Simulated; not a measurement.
Problem. MoN (NiAs type, P6_3/mmc) is relaxed with DFT-PBE with PAW potentials. What lattice parameters of the conventional cell result?

Solution. a = 2.860 Å, c = 5.683 Å.

Problem. Is it a metal or does it have a gap at this level?

Solution. No gap at this level.

The workflow started from a Materials Project entry (that database holds measured and hypothetical structures alike); the Crystallography Open Database copy checked does not list it. COD files the formula under space group No. 186, so this cell is another polymorph or a model. Whether it is the stable phase at ambient conditions was not checked. The cell was relaxed with PBE under the symmetry of its start; whether a distortion lowers the energy is not shown. No spin polarisation was allowed. Spin–orbit coupling is left out wherever it is not named.

Potentials: the later of the program's two PAW sets.
